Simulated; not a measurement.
Consider the following.

SnMo2C:
```
SnMo2C
1.0
    3.15805     0.00000     0.00000
   -1.57903     2.73496     0.00000
    0.00000     0.00000    13.37251
Sn Mo C
2 4 2
Direct
  0.33333   0.66667   0.75000
  0.66667   0.33333   0.25000
  0.33333   0.66667   0.08106
  0.66667   0.33333   0.58106
  0.66667   0.33333   0.91894
  0.33333   0.66667   0.41894
  0.00000   0.00000   0.00000
  0.00000   0.00000   0.50000
```

This is the PBEsol-relaxed structure. Cartesian axes are those of the cell as given.

Q: All from PBEsol in a plane-wave PAW code, unless another level is named. Predict the Young's modulus.

A: 172 GPa.

Q: What about the elastic constants (relaxed ions, GPa)?

A: C11 = 286, C12 = 158, C13 = 147, C33 = 329, C44 = 54.0.

Space group P6_3/mmc. The start of the workflow was typed in or built on a structure type; neither database checked (COD, Materials Project) lists it. Its standing as an ambient phase is unchecked. Symmetry was held in the PBEsol relaxation; whether a distortion lowers the energy is not shown. No spin polarisation was allowed. As this level gives no gap, shear constants depend on the k-mesh and smearing (Fermi–Dirac, 0.1 eV here). Spin–orbit coupling is left out wherever it is not named.

Potentials: the earlier of the program's two PAW sets. The files were generated under PBE; for other functionals the program regenerates the frozen cores, and for LDA and PBEsol the local potential too.
